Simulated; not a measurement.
An input:

Input:
```yaml
crystal:
  lattice:
    - [-3.0313476002, 3.0313476002, 5.9384974435]
    - [3.0313476002, -3.0313476002, 5.9384974435]
    - [3.0313476002, 3.0313476002, -5.9384974435]
  atoms:
    - { symbol: Ag, position: [0.0, 0.0, 0.0] }
    - { symbol: Ag, position: [0.75, 0.25, 0.5] }
    - { symbol: Se, position: [0.375, 0.3747208413, 0.4997208413] }
    - { symbol: Se, position: [0.6252791587, 0.125, 0.0002791587] }
    - { symbol: Se, position: [0.875, 0.8752791587, 0.5002791587] }
    - { symbol: Se, position: [0.1247208413, 0.625, 0.9997208413] }
    - { symbol: In, position: [0.5, 0.5, 0.0] }
    - { symbol: In, position: [0.25, 0.75, 0.5] }
kpoints:
  mp_grid: { grid: [7, 7, 7] }
  band_path:
    path:
      - [[0.0, 0.0, 0.0], [0.0, 0.0, 0.5], [0.25, 0.25, 0.25], [0.0, 0.5, 0.0], [0.0, 0.0, 0.0], [0.5, 0.5, -0.5], [0.3151415877, 0.6848584123, -0.3151415877]]  # Γ-X-P-N-Γ-M-S
      - [[-0.3151415877, 0.3151415877, 0.3151415877], [0.0, 0.0, 0.0]]  # S_0-Γ
      - [[0.0, 0.0, 0.5], [-0.1302831753, 0.1302831753, 0.5]]  # X-R
      - [[0.5, 0.5, -0.1302831753], [0.5, 0.5, -0.5]]  # G-M
    npoints: 8
basis: { xc_grid: 2 }
hamiltonian:
  xc: pbesol
  pseudopotentials: { kind: paw }
magnetization: { noncollinear: true, spin_orbit: true }
scf:
  n_extra_bands: 16
  convergence: { dr2_threshold: 0.0000000001 }
  occupations: { method: gaussian, width: 0.05 }
output: { eigenvalues: true }
```

**Question.** How many symmetry operations and irreducible k-points will the run report?

**Answer.** 8 operations, 40 of 343 k-points.

**Question.** With a cutoff of 420 eV, how many plane waves at Γ?

**Answer.** 4251.

It took about 13 core-minutes (a rough figure) on shared server cores.

Space group I-42d (chalcopyrite). The PBEsol relaxation kept the symmetry of its start. The run is not spin-polarised.

Potentials: the later of the program's two PAW sets.

The program is a plane-wave DFT code.
